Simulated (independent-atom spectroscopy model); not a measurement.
# X-ray reflectivity of La₂O₃ / MgO / Pd / NiO / InP

Simulated: specular X-ray reflectivity by Parratt recursion with Névot-Croce roughness and Henke factors; no beam divergence or background; θ is the grazing angle of incidence, not 2θ. Photon energy 8047.8 eV; layers from the top.

| layer | density (g/cm³) | thickness (nm) | roughness of its top (nm) |
| --- | --- | --- | --- |
| La₂O₃ | 6.28 | 15.5 | 0.87 |
| MgO | 3.28 | 16.8 | 0.75 |
| Pd | 10.92 | 52.3 | 0.65 |
| NiO | 6.19 | 1.61 | 0.51 |
| InP | 4.81 | substrate | 0.5 |

```tsv
θ (°)	log₁₀ R
0.06	-0.02
0.07	-0.03
0.08	-0.03
0.09	-0.04
0.1	-0.04
0.11	-0.05
0.12	-0.05
0.13	-0.06
0.14	-0.06
0.15	-0.07
0.16	-0.07
0.17	-0.08
0.18	-0.08
0.19	-0.09
0.2	-0.10
0.21	-0.11
0.22	-0.11
0.23	-0.12
0.24	-0.14
0.25	-0.15
0.26	-0.17
0.27	-0.19
0.28	-0.22
0.29	-0.27
0.3	-0.40
0.31	-0.31
0.32	-0.23
0.33	-0.27
0.34	-0.34
0.35	-0.45
0.36	-0.62
0.37	-0.99
0.38	-2.18
0.39	-1.21
0.4	-0.66
0.41	-0.51
0.42	-0.53
0.43	-0.66
0.44	-0.94
0.45	-1.35
0.46	-1.50
0.47	-1.28
0.48	-1.12
0.49	-1.01
0.5	-1.01
0.51	-1.10
0.52	-1.17
0.53	-1.31
0.54	-1.63
0.55	-2.17
0.56	-2.83
0.57	-4.36
0.58	-2.34
0.59	-1.86
0.6	-1.74
0.61	-1.77
0.62	-1.77
0.63	-1.71
0.64	-1.76
0.65	-2.00
```

The reflectivity stays below one half from 0.34° on. Away from its ends the grid shows 5 minima deeper than 0.02 in log₁₀ R, and log₁₀ R is -2.0 at 0.65°.
